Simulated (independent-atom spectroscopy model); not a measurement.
Calculated: specular X-ray reflectivity by Parratt recursion with Névot-Croce roughness and Henke factors; no beam divergence or background; θ is the grazing angle of incidence, not 2θ. Photon energy 17479.3 eV (λ = 0.7093 Å).

Q: A film of Ga₂O₃ lies on Si (density 2.33 g/cm³, roughness 0.65 nm). What thickness, density and surface roughness give this curve?

(θ (°), log₁₀ R): (0.100, -0.04), (0.150, -0.51), (0.200, -1.05), (0.250, -1.79), (0.300, -2.88), (0.350, -3.06), (0.400, -2.85), (0.450, -3.00), (0.500, -3.43), (0.550, -4.18), (0.600, -4.64), (0.650, -4.30), (0.700, -4.30), (0.750, -4.57), (0.800, -5.11), (0.850, -5.88), (0.900, -5.75), (0.950, -5.60), (1.000, -5.75), (1.050, -6.14), (1.100, -6.81), (1.150, -7.26), (1.200, -7.06), (1.250, -7.09), (1.300, -7.37), (1.350, -7.88), (1.400, -8.56), (1.450, -8.69), (1.500, -8.64), (1.550, -8.82)

A: The curve was made with thickness 7.23 nm, density 5.44 g/cm³ and roughness 0.62 nm. In a fit the fringe spacing fixes the thickness, the fringe contrast, and the critical angle where the film's is the higher one, the density, and the decay at high angle the roughness. Three successive clear minima on this grid, from 0.85° to 1.45°, give λ/(2Δsin θ) ≈ 6.8 nm without a refraction correction.
